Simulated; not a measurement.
CsCl:
```cif
data_Cl4Cs4
_chemical_formula_sum 'Cs4 Cl4'
_space_group_name_H-M_alt 'Fm-3m'
_space_group_IT_number 225
_space_group_name_Hall '-F 4 2 3'
_cell_length_a 6.89808
_cell_length_b 6.89808
_cell_length_c 6.89808
_cell_angle_alpha 90.000
_cell_angle_beta 90.000
_cell_angle_gamma 90.000
loop_
_atom_site_label
_atom_site_type_symbol
_atom_site_symmetry_multiplicity
_atom_site_Wyckoff_symbol
_atom_site_fract_x
_atom_site_fract_y
_atom_site_fract_z
_atom_site_occupancy
Cs1 Cs 4 a 0.00000 0.00000 0.00000 1
Cl1 Cl 4 b 0.50000 0.50000 0.50000 1
```
(The calculation used a cell of 2 atoms; values per cell refer to that cell.)

Relaxed with PBEsol.

Question: Give the optical modes at the zone centre with their infrared activity from DFPT, the unnamed program at the PBEsol level (PAW).

Answer: Transverse frequencies, without the LO–TO term; a row sums one degenerate level.

| ω (cm⁻¹) | degeneracy | IR ((D/Å)²/amu) | activity | symmetry |
|---|---|---|---|---|
| 97 | 3 | 3.91 | IR | T1u |

Question: How high does the top mode go among those that the LO–TO term moves?

Answer: 152 cm⁻¹ for q along x.

The first step of the workflow began from a Materials Project structure, measured or hypothetical; the Crystallography Open Database files this formula in space group No. 225, but the cells were not matched. It is not the phase usual at ambient conditions (space group No. 221). Symmetry was held in the PBEsol relaxation; whether a distortion lowers the energy is not shown. Spin–orbit coupling is left out wherever it is not named.

Potentials: the earlier of the program's two PAW sets. The files were generated under PBE; for other functionals the program regenerates the frozen cores, and for LDA and PBEsol the local potential too.
